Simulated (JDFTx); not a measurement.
System: Ti2O(0001) (P-3m1 bulk; lattice of mp-1215, not re-optimised at this level), 1x1 cell of 5 atoms in 5 planes (Ti outermost, slab composition Ti4O), area 7.56 Å² a face, 7.1 Å between the outermost planes in a cell 23.0 Å high; k mesh 8×8×1, Fermi width 0.01 Ha, no spin polarisation. Whether this polymorph is the ambient one wasn't checked. Neither spin polarisation nor a larger cell was tried.

Profiles through the double layer of this slab, charged, in CANDLE, water, 1 M KCl; PBE, GBRV ultrasoft potentials, plane waves to 20/100 Ha, a modified build of JDFTx. z is the height above the outermost atoms, φ the plane-averaged electrostatic potential energy of an electron (zero in the bulk liquid), ρ_b the bound charge of solvent and ions, s the cavity shape function (0 in the solid, 1 in the liquid).

| z (Å) | n (e/Å³) | s | φ (eV) | ρ_b (10⁻³ e/Å³) |
|---|---|---|---|---|
| 0.92 | 0.1342 | 0.00 | -5.703 | -0.01 |
| 1.39 | 0.0439 | 0.00 | -2.437 | -0.78 |
| 1.86 | 0.0159 | 0.00 | -0.783 | -8.71 |
| 2.32 | 0.0051 | 0.04 | -0.173 | -7.11 |
| 2.79 | 0.0016 | 0.22 | -0.079 | -0.14 |
| 3.26 | 0.0005 | 0.51 | -0.056 | 0.22 |
| 3.73 | 0.0002 | 0.80 | -0.045 | 0.07 |
| 4.20 | 0.0001 | 0.97 | -0.038 | 0.02 |
| 4.67 | 0.0000 | 1.00 | -0.032 | 0.00 |
| 5.14 | 0.0000 | 1.00 | -0.028 | -0.01 |
| 5.61 | 0.0000 | 1.00 | -0.024 | -0.01 |
| 6.08 | 0.0000 | 1.00 | -0.020 | -0.01 |
| 6.55 | 0.0000 | 1.00 | -0.017 | -0.01 |
| 7.02 | 0.0000 | 1.00 | -0.015 | -0.01 |
| 7.49 | 0.0000 | 1.00 | -0.013 | -0.01 |

Problem. Is the electrode positively or negatively charged, and roughly by how much?

Solution. Positively: σ = 12.5 μC/cm² per face. The liquid's bound charge is of the opposite sign overall, and far from the surface φ decays with the screening length (3.0 Å).
